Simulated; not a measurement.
A structure of AlN relaxed with PBEsol (plane waves to 420 eV, PAW, scalar-relativistic); single points at other levels follow on the same geometry (PAW; HSE06 at 420 eV on a 10×10×10 k-mesh; no spin-orbit coupling). Space group Fm-3m (No. 225).

```cif
data_AlN
_chemical_formula_sum 'N1 Al1'
_space_group_name_H-M_alt 'P 1'
_space_group_IT_number 1
_cell_length_a 2.85990
_cell_length_b 2.85990
_cell_length_c 2.85990
_cell_angle_alpha 60.000
_cell_angle_beta 60.000
_cell_angle_gamma 60.000
loop_
_space_group_symop_operation_xyz
  'x, y, z'
loop_
_atom_site_label
_atom_site_type_symbol
_atom_site_fract_x
_atom_site_fract_y
_atom_site_fract_z
_atom_site_occupancy
N1 N 0.00000 0.00000 0.00000 1
Al1 Al 0.50000 0.50000 0.50000 1
```

```tsv
level	gap (eV)	kind	conduction minimum
PBEsol	4.55	indirect	X
HSE06	(withheld)	–	(withheld)
```

**Question.** Fill in the missing entries.

**Answer.** 
- HSE06, gap (eV): 6.03
- HSE06, conduction minimum: X

HSE06 gaps come from a coarse mesh plus a few chosen points, so they may be too large. No spin polarisation in the result.

The run could not lose the symmetry of its start.

All atoms sit on sites fixed by symmetry, so only the cell could relax.

The relaxed structure has the type that AlN is known to take under pressure; here it was relaxed at zero pressure, from a generated start.
